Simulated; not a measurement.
NaF (rock salt, Fm-3m) under volume change, plane-wave PAW PBEsol, scaled uniformly.

```
V (Å³/atom)  E − E(relaxed) (meV/atom)     P (GPa)  gap on the k-mesh (eV)
-----------  -------------------------  ----------  ----------------------
11.282                            18.3        5.70                    6.72
11.654                      (withheld)  (withheld)              (withheld)
12.025                             1.8        1.59                    6.36
12.397                             0.0        0.01                    6.20
12.769                             1.6       -1.34                    6.05
13.141                             6.0       -2.47                    5.91
13.513                      (withheld)  (withheld)              (withheld)
```

Q: Fill in the missing entries.

A: 
- 13.513, E − E(relaxed) (meV/atom): 12.9
- 13.513, P (GPa): -3.43
- 13.513, gap on the k-mesh (eV): 5.77
- 11.654, E − E(relaxed) (meV/atom): 7.6
- 11.654, P (GPa): 3.47
- 11.654, gap on the k-mesh (eV): 6.53

Q: What does a third-order Birch–Murnaghan fit give for V₀, B₀ and B′?

A: V₀ = 12.40 Å³/atom, B₀ = 48.5 GPa, B′ = 4.6.

Q: How does the gap respond to pressure near equilibrium?

A: dE_g/d ln V ≈ -5.2 eV, so dE_g/dP = −(dE_g/d ln V)/B₀ ≈ 110 meV/GPa (for the gap sampled on this mesh).

Symmetry was held in the PBEsol relaxation; phonons on a q-mesh show no instability.

Potentials: the later of the program's two PAW sets.
